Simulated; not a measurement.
AsRu:
```yaml
crystal:
  lattice:
    - [5.73137, 0.00000, 0.00000]
    - [0.00000, 3.34231, 0.00000]
    - [0.00000, 0.00000, 6.35608]
  atoms:
    - { symbol: As, position: [0.69633, 0.25000, 0.06959] }
    - { symbol: As, position: [0.30367, 0.75000, 0.93041] }
    - { symbol: As, position: [0.80367, 0.75000, 0.56959] }
    - { symbol: As, position: [0.19633, 0.25000, 0.43041] }
    - { symbol: Ru, position: [0.49557, 0.25000, 0.70448] }
    - { symbol: Ru, position: [0.50443, 0.75000, 0.29552] }
    - { symbol: Ru, position: [0.00443, 0.75000, 0.20448] }
    - { symbol: Ru, position: [0.99557, 0.25000, 0.79552] }
```
The run is spin-polarised; directions of the spins, atom by atom: 0 0 0 0 ↓ ↓ ↓ ↓.

Relaxed with r²SCAN. Special points in fractions of this cell's reciprocal vectors: Γ (0.000, 0.000, 0.000); X (0.500, 0.000, 0.000); S (0.500, 0.500, 0.000); Y (0.000, 0.500, 0.000); Z (0.000, 0.000, 0.500); U (0.500, 0.000, 0.500); R (0.500, 0.500, 0.500); T (0.000, 0.500, 0.500).

Problem. List the band energies nearest the Fermi level at these points for the unnamed program at the r²SCAN level (PAW).

Solution. In eV from the Fermi level; about four levels below and three above (degenerate sets whole), none deeper than 8.9 eV; points with the same levels are listed once.

| k | below | above |
|---|---|---|
| Γ ↑ | -0.89 -0.76 -0.50 -0.27 | 0.96 1.38 2.49 |
| X ↑ | -0.71 -0.71 -0.70 -0.70 | 0.55 0.55 2.39 2.39 |
| S ↑ | -0.40 -0.40 -0.40 -0.40 | 0.37 0.37 0.37 0.37 |
| Y ↑ | -1.29 -1.29 -0.81 -0.81 | 0.25 0.25 0.58 0.58 |
| Z ↑ | -1.14 -1.14 -0.71 -0.71 | 1.68 1.68 1.89 1.89 |
| U ↑ | -1.17 -1.17 -0.36 -0.36 | 1.45 1.45 1.60 1.60 |
| R ↑ | -0.85 -0.85 -0.85 -0.85 | 0.37 0.37 0.37 0.37 |
| T ↑ | -1.30 -1.30 -0.92 -0.92 | 0.35 0.35 0.36 0.36 |
| Γ ↓ | -1.03 -0.82 -0.62 -0.47 | 0.68 1.26 2.27 |
| X ↓ | -0.95 -0.95 -0.84 -0.84 | 0.41 0.41 2.31 2.31 |
| S ↓ | -0.42 -0.42 -0.42 -0.42 | 1.51 1.51 1.51 1.51 |
| Y ↓ | -0.59 -0.59 -0.27 -0.27 | 1.38 1.38 2.34 2.34 |
| Z ↓ | -1.40 -1.40 -0.82 -0.82 | 1.36 1.36 1.80 1.80 |
| U ↓ | -1.29 -1.29 -0.56 -0.56 | 1.29 1.29 1.46 1.46 |
| R ↓ | -0.45 -0.45 -0.45 -0.45 | 2.54 2.54 2.54 2.54 |
| T ↓ | -0.48 -0.48 -0.48 -0.48 | 1.23 1.23 2.15 2.15 |

Space group Pnma. The workflow started from a Materials Project entry (that database holds measured and hypothetical structures alike); the Crystallography Open Database copy checked does not list it. Whether it is the stable phase at ambient conditions was not checked. Symmetry was held in the r²SCAN relaxation; whether a distortion lowers the energy is not shown. Magnetic state: ferromagnetic, not a proven ground state; r²SCAN tends to overstate magnetism in itinerant metals. The program gave a warning on the electronic state, which may not be the lowest. Scalar-relativistic: spin–orbit coupling is off unless named, which matters more the heavier the elements.

Potentials: the later of the program's two PAW sets.
